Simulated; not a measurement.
This run works on a generated trial structure, not on a known crystal.

Input and command of a plane-wave DFT calculation:

```yaml
crystal:
  lattice:
    - [2.7449201347, 0.0, 0.0]
    - [-1.3724600673, 2.377170568, 0.0]
    - [0.0, 0.0, 8.7516100223]
  atoms:
    - { symbol: Mo, position: [0.6666666667, 0.3333333333, 0.5] }
    - { symbol: Ru, position: [0.3333333333, 0.6666666667, 0.2446551044] }
    - { symbol: Ru, position: [0.3333333333, 0.6666666667, 0.7553448956] }
    - { symbol: Ru, position: [0.6666666667, 0.3333333333, 0.0] }
basis:
  ecutwfc: 420
kpoints:
  mp_grid: { grid: [18, 18, 6] }
hamiltonian:
  xc: pbe
scf:
  occupations: { method: fermi_dirac, width: 0.15 }
output:
  forces: true
  stress: true
  eigenvalues: true
relax:
  adjacent_minimum: "off"
  f_tol: 0.001
  max_steps: 60
  cell: { stress_tol: 0.01 }
```

```bash
dft run input.yaml --threads 1 --pin off --max-ram 2560MiB --backend cpu --events-out ev --progress --plain --runs-dir out
```

Processor: Arm Neoverse V2, 1 thread, on a host shared with other jobs.

How long does it run, and how much memory does it take?

About 2.3 min, peak memory 0.51 GiB. It solves 39 bands at 148 k points (after reduction by symmetry) with about 1127 plane waves (on the last cell), in 34 SCF iterations over 5 ionic steps.
